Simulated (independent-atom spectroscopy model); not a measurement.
k-ratios are calculated against notional pure-element standards by Monte Carlo with 8000 tracks; absorption is included, secondary fluorescence is not, and H to Be give no line.

Problem. At 10 keV and take-off angle 40° a compound of density 5.421 g/cm³ gives the k-ratios Tl Mα 0.468, Br Lα 0.443. It holds only these elements. What is its simplest formula?

Solution. The composition follows by iterating the matrix correction: TlBr₂, with mass fractions Tl 56.1 %, Br 43.9 %. The matrix corrections, mass fraction over k-ratio, are Tl 1.20, Br 0.99; the escaping fractions of the generated X-rays are Tl 0.81, Br 0.78.

Run: 0.29 s of CPU time on 1 thread of Intel(R) Xeon(R) Processor @ 2.60GHz (shared host), peak memory 0.87 GiB. The time includes the standards where they had not yet been cached.
